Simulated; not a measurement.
SrRuO3:
```
CELL_PARAMETERS angstrom
      3.92269     0.00000     0.00000
      0.00000     3.92269     0.00000
      0.00000     0.00000     3.92269
ATOMIC_POSITIONS crystal
  Sr 0.50000 0.50000 0.50000
  Ru 0.00000 0.00000 0.00000
  O  0.50000 0.00000 0.00000
  O  0.00000 0.50000 0.00000
  O  0.00000 0.00000 0.50000
```
The run is spin-polarised; directions of the spins, atom by atom: 0 ↑ 0 0 0.

Relaxed with HSE06. Special points in fractions of this cell's reciprocal vectors: Γ (0.000, 0.000, 0.000); X (0.000, 0.500, 0.000); M (0.500, 0.500, 0.000); R (0.500, 0.500, 0.500).

**Question.** List the band energies nearest the Fermi level at these points for plane-wave PAW HSE06.

**Answer.** In eV from the Fermi level; about four levels below and three above (degenerate sets whole), none deeper than 8.9 eV; points with the same levels are listed once.

| k | below | above |
|---|---|---|
| Γ ↑ | -3.95 -3.95 -3.95 -0.26 -0.26 | 4.05 4.05 4.57 |
| X ↑ | -4.33 -4.33 -2.02 -2.02 -0.23 | 3.42 5.92 6.07 |
| M ↑ | -3.73 -2.13 -2.13 -1.80 | 1.49 6.50 6.67 |
| R ↑ | -3.66 -3.66 -3.66 -1.47 -1.47 -1.47 | 5.56 5.56 5.56 |
| Γ ↓ | -3.53 -3.53 -3.53 -2.62 -2.62 -2.62 | 0.96 0.96 4.13 4.13 |
| X ↓ | -4.91 -3.94 -3.94 -2.51 | 0.66 0.66 0.97 |
| M ↓ | -5.34 -4.57 -4.57 -2.93 | 0.61 0.61 1.33 |
| R ↓ | -7.66 -7.66 -7.66 -2.84 -2.84 -2.84 | 1.65 1.65 1.65 |

Space group Pm-3m (cubic perovskite). The workflow started from a Materials Project entry (that database holds measured and hypothetical structures alike); the Crystallography Open Database copy checked does not list it. COD files the formula under space group No. 62. Its standing as an ambient phase is unchecked. Symmetry was held in the HSE06 relaxation; whether a distortion lowers the energy is not shown. The final state is ferromagnetic, chosen from 4 collinear starts compared on coarse meshes with r²SCAN (ties went to the first, and starts can fall back to one state), not a proven ground state. Other orbital occupations within this spin state were not tried. The hybrid run found no gap, on a coarse k-mesh. Scalar-relativistic: spin–orbit coupling is off unless named, which matters more the heavier the elements.

Potentials: the earlier of the program's two PAW sets.
